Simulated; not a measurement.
C: computed property card

C:
```xyz
10
Lattice="1.2534 0.7237 10.3166 -1.2534 0.7237 10.3166 0.0000 -1.4473 10.3166" Properties=species:S:1:pos:R:3 pbc="T T T"
C      0.0000     0.0000    17.7862
C      0.0000     0.0000    13.1635
C      0.0000     0.0000    26.0484
C      0.0000     0.0000     4.9014
C      0.0000     0.0000     3.3639
C      0.0000     0.0000    27.5859
C      0.0000     0.0000     0.7682
C      0.0000     0.0000    30.1815
C      0.0000     0.0000    11.6019
C      0.0000     0.0000    19.3478
```

Space group R-3m (No. 166); conventional cell a = b = 2.507 Å, c = 30.950 Å, α = β = 90.00°, γ = 120.00°.

Method: plane-wave PAW PBEsol. Structure relaxed to zero pressure with the same functional. Other levels are named where they apply.

Cell and energy:

* **Volume per atom**: 5.61 Å³
* **Density**: 3.55 g/cm³

Electronic structure:

Band gap: 4.37 eV (indirect)
Valence-band maximum: at Γ
Conduction-band minimum: off the standard path, at k = (-0.086, 0.305, 0.305)
Smallest direct gap on the standard path: 5.32 eV
Electron effective mass: 0.22, 0.88, 1.5 mₑ (principal values)
Hole effective mass, band 1 of 2 at the edge: 0.75 along x, 0.68 along z (mₑ)
Hole effective mass, band 2 of 2 at the edge: 0.28 along x, 0.68 along z (mₑ)
HSE06 gap on the PBEsol cell: 5.66 eV

Mechanics:

* **Bulk modulus (Birch–Murnaghan fit)**: 450 GPa
* **Pressure derivative B′**: 3.7
* **Elastic constants (relaxed ions, GPa)**: C11 = 1190, C12 = 108, C13 = 47.2, C14 = 10.0, C33 = 1260, C44 = 484
* **Mechanical stability**: stable (all eigenvalues of C positive)
* **Hill bulk and shear moduli**: 450 and 530 GPa
* **Young's modulus**: 1140 GPa
* **Poisson's ratio**: 0.08
* **Debye temperature from the elastic constants**: 2230 K

Dielectric response:

Electronic dielectric constant ε∞ (DFPT): 5.80 (xx = yy), 5.98 (zz)

Phonons:

* **Highest zone-centre frequency**: 39.51 THz
* **Zone-centre stability**: no imaginary mode at Γ

The first step of the workflow began from a Materials Project structure, measured or hypothetical; the Crystallography Open Database files this formula in space group No. 166, but the cells were not matched. It is not the phase usual at ambient conditions (space group No. 194, 227). The cell was relaxed with PBEsol under the symmetry of its start.

Potentials: the later of the program's two PAW sets.
